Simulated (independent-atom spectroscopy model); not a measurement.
## Ca₄PbN₄: neutron scattering length density

Material: Ca₄PbN₄, density 4.42 g/cm³ (from a DFT-relaxed cell). Computed from tabulated neutron scattering lengths and cross sections; absorption goes as the wavelength, and magnetic scattering is left out.

Wavelength 1 Å.

| Quantity | Value |
| --- | --- |
| Scattering length density | 4.12 × 10⁻⁶ Å⁻² |
| Critical q | 0.0144 Å⁻¹ |
| Absorption coefficient | 0.0332 cm⁻¹ |
| Incoherent coefficient | 0.0138 cm⁻¹ |
| N × coherent cross section (no crystal structure) | 0.416 cm⁻¹ |
| 1/e length, absorption and incoherent | 213 mm |
| X-ray scattering length density at Cu Kα (rₑNΣf₁, Henke) | 33.3 × 10⁻⁶ Å⁻² |
